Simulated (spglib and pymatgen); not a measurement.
```cif
data_Cl8Sr4
_chemical_formula_sum 'Sr4 Cl8'
_space_group_name_H-M_alt 'Fm-3m'
_space_group_IT_number 225
_space_group_name_Hall '-F 4 2 3'
_cell_length_a 6.99949
_cell_length_b 6.99949
_cell_length_c 6.99949
_cell_angle_alpha 90.000
_cell_angle_beta 90.000
_cell_angle_gamma 90.000
loop_
_atom_site_label
_atom_site_type_symbol
_atom_site_symmetry_multiplicity
_atom_site_Wyckoff_symbol
_atom_site_fract_x
_atom_site_fract_y
_atom_site_fract_z
_atom_site_occupancy
Sr1 Sr 4 a 0.00000 0.00000 0.00000 1
Cl1 Cl 8 c 0.25000 0.25000 0.25000 1
```

**Question.** Describe the stacking of atomic layers parallel to (111) and the surface mesh of an ideal cut.

**Answer.** Surface mesh 4.949 Å × 4.949 Å, angle 120.0°, area 21.21 Å². The stacking repeats (up to a lateral shift) every 4.041 Å. Layers (atoms within 0.1 Å grouped), per mesh:

| layer | height (Å) | atoms | formal charge | gap to next (Å) |
|---|---|---|---|---|
| 1 | 0.00 | Cl | -1 | 1.01 |
| 2 | 1.01 | Sr | +2 | 1.01 |
| 3 | 2.02 | Cl | -1 | 2.02 |

With formal charges Sr +2, Cl -1: the layers are charged, but a repeat unit that starts at layer 1 has no dipole, Tasker type II (non-polar for that cut).

The structure is the DFT-relaxed one (GGA, GGA+U or r2SCAN) of Materials Project entry mp-23209. Analysis: spglib and pymatgen, 0.01 Å.
